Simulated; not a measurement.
Relaxed-ion elastic tensor of TiPbO3 (cubic perovskite, space group No. 221) in GPa (Voigt order), DFT-LDA with PAW potentials; density 8.59 g/cm³, 11.72 Å³ per atom.

```
347  135  135  0.0  0.0  0.0
135  347  135  0.0  0.0  0.0
135  135  347  0.0  0.0  0.0
0.0  0.0  0.0  105  0.0  0.0
0.0  0.0  0.0  0.0  105  0.0
0.0  0.0  0.0  0.0  0.0  105
```

Q: Is the crystal mechanically stable?

A: Yes: the smallest eigenvalue of C is 105 GPa.

Q: Work out the Voigt, Reuss and Hill averages.

A: K_V = 206, K_R = 206, K_H = 206; G_V = 105, G_R = 105, G_H = 105 GPa.

Q: Give Young's modulus, Poisson's ratio, Pugh's ratio and the universal anisotropy index.

A: E = 9KG/(3K + G) = 270 GPa; ν = 0.28; K/G = 1.95 (ductile by the Pugh limit of 1.75); A_U = 5G_V/G_R + K_V/K_R − 6 = 0.00.

Q: Estimate the sound speeds and the Debye temperature.

A: v_l = √((K + 4G/3)/ρ) = 6350 m/s, v_t = √(G/ρ) = 3500 m/s, mean 3900 m/s; Θ = (h/k)(3n/4πV)^(1/3) v_m = 512 K.

Q: Give the Zener ratio and Young's modulus along [100], [110] and [111].

A: A = 2C44/(C11 − C12) = 0.99; 1/E = S11 − 2(S11 − S12 − S44/2)Γ with Γ = 0, 1/4, 1/3 gives 271, 270, 269 GPa.

Space group Pm-3m (cubic perovskite). This is a known high-temperature phase of the composition, computed here at zero pressure and temperature. Symmetry was held in the LDA relaxation. At this level the phase is dynamically unstable (imaginary phonons). The run is not spin-polarised. Spin–orbit coupling is left out wherever it is not named.

Potentials: the later of the program's two PAW sets.
